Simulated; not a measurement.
input.yaml

```yaml
crystal:
  lattice:
    - [0.0, 2.85, 2.85]
    - [2.85, 0.0, 2.85]
    - [2.85, 2.85, 0.0]
  atoms:
    - { symbol: K, position: [0.0, 0.0, 0.0] }
    - { symbol: H, position: [0.5657894737, 0.4342105263, 0.5657894737] }
basis:
  ecutwfc: 420
kpoints:
  mp_grid: { grid: [8, 8, 8] }
hamiltonian:
  xc: pbe
scf:
  occupations: { method: gaussian, width: 0.02 }
output:
  forces: true
  stress: true
  eigenvalues: true
  populations: true
```

Command:
```bash
dft run input.yaml --threads 1 --pin off --max-ram 1331MiB --backend cpu --events-out ev --progress --plain --runs-dir out
```

All numbers below come from an electronic-structure code, DFT PBE, scalar-relativistic, plane waves, PAW.

Part of what the program printed, abridged:

```
Pseudopotentials: kind: paw
Pseudopotential: K, paw, valence charge 9, recommended cutoff 420 eV (normal)
Pseudopotential: H, paw, valence charge 1, recommended cutoff 420 eV (normal)
Functional definition: PBE
Crystal: 2 atoms, lattice volume = 46.298 Å³
Basis set: ecut = 420 eV, 893 PW (Γ), exchange–correlation on 54×54×54 points (8 copies of the dense FFT grid, shifted against one another)
Bands: 9, of which v1, the nominal top of the filled ones, is band 5 counted from 1 (4 counted from 0)
Symmetry: 8 space group operations
Space group: I4mm (ITA 107), of the structure as read, at distance tolerance 3.6e-5 Å
k-points: 59 of 512 (time reversal used)
Initial density: superposition of atomic densities (neutral atoms: chi_scale 0, normalization atom), corrected by the library's trained network
Initial wavefunctions: pseudopotential atomic-orbital guess
Functional: x = pbe(κ = 0.804, μ = 0.21951497), c = pbe(β = 0.06672455)
SCF iter   1: F=—  HF=-1554.000107 eV  |F-HF|=—  |Δ(HF+E_count)|=         —  Δρ=3.70e-4  dr2=4.19e-5  ethr=1.77e-3  ⟨swp⟩=5.6  Hψ=4046  notcnv=0
SCF iter   2: F=—  HF=-1554.000096 eV  |F-HF|=—  |Δ(HF+E_count)|=   1.08e-5  Δρ=2.35e-4  dr2=2.57e-5  ethr=4.19e-7  ⟨swp⟩=2.1  Hψ=1482  notcnv=0
SCF iter   3: F=—  HF=-1554.000112 eV  |F-HF|=—  |Δ(HF+E_count)|=   1.58e-5  Δρ=1.21e-4  dr2=5.95e-6  ethr=2.57e-7  ⟨swp⟩=2.3  Hψ=767  notcnv=0
SCF iter   4: F=—  HF=-1554.000144 eV  |F-HF|=—  |Δ(HF+E_count)|=   3.19e-5  Δρ=6.90e-5  dr2=2.23e-6  ethr=5.95e-8  ⟨swp⟩=2.0  Hψ=837  notcnv=0
SCF iter   5: F=—  HF=-1554.000143 eV  |F-HF|=—  |Δ(HF+E_count)|=   7.24e-7  Δρ=2.73e-5  dr2=3.53e-7  ethr=2.23e-8  ⟨swp⟩=2.0  Hψ=764  notcnv=0
SCF iter   6: F=-1554.000143 eV  HF=-1554.000143 eV  |F-HF|=5.48e-8  |Δ(HF+E_count)|=   1.07e-7  Δρ=1.21e-5  dr2=6.95e-8  ethr=1.00e-9  ⟨swp⟩=2.6  Hψ=1831  notcnv=0
SCF 1 converged in 6 iterations: F = -1554.000143 eV  dr2 = 6.95e-8
SCF converged after 6 iterations
Free energy (F): -1554.000143 eV
Harris-Foulkes:  -1554.000143 eV  (|F-HF|=5.48e-8)
Internal energy: -1554.000143 eV  (E = F + TS)
E sigma→0 (E₀):  -1554.000143 eV
Fermi energy:    3.132773 eV
--- Per-component energies (eV) ---
  E_band       = -119.819431
  E_kinetic    = 267.257133
  E_local      = -624.895710  (includes V_loc(G=0)·N_el)
  E_nonlocal   = 14.039494
  E_hartree    = 214.858725
  E_xc         = -144.180968
  E_vxc        = -176.507706  (∫ρ·V_xc dr)
  E_paw        = -782.287926  (= ΣΔE_a)
  E_vpaw       = -29.432097  (= ΣTr[D̂ρ^β])
  E_aug_tail   = -0.001113  (compensation charges beyond the density's cutoff)
  E_ewald      = -498.789778
  E_smearing   =  0.000000  (= −TS)
--- Forces (eV/Å), atoms counted from 1 ---
  atom   1  K      0.00000000     0.35923244     0.00000000
  atom   2  H      0.00000000    -0.35930906     0.00000000
--- Stress (GPa, compression-positive) ---
       -0.181684       0.000000       0.000000
        0.000000       2.082189       0.000000
        0.000000       0.000000      -0.181684
  P = ⅓ Tr σ = 0.5729 GPa (5.729 kbar)
--- Band table (eV; the first three rows and the last of 59) ---
  k-point 0: bands = ["-27.6137", "-10.9768", "-10.9768", "-10.9691", "-0.4634", "9.0089", "9.0447", "9.0447", "9.1084"]
  k-point 1: bands = ["-27.6092", "-11.0242", "-10.9823", "-10.9766", "-0.2531", "8.1113", "8.9880", "9.1295", "9.3302"]
  k-point 2: bands = ["-27.5983", "-11.1403", "-10.9954", "-10.9894", "0.3103", "6.6873", "8.7482", "9.0198", "9.6610"]
  k-point 58: bands = ["-27.5729", "-11.2553", "-11.0824", "-11.0824", "1.0443", "6.6794", "6.8638", "10.9891", "10.9891"]
--- Löwdin populations: 2 sites ---
  site symbol q [e]
     0      K      8.3569
     1      H      1.5996
  spilling = 0.004351 (of n_electrons = 10.000000)
```

The run converged.

Time and hardware: the PBE single point behind this (2 atoms in its input) took 5.4 s (wall time) on one thread (processor not recorded). The program was a development build.
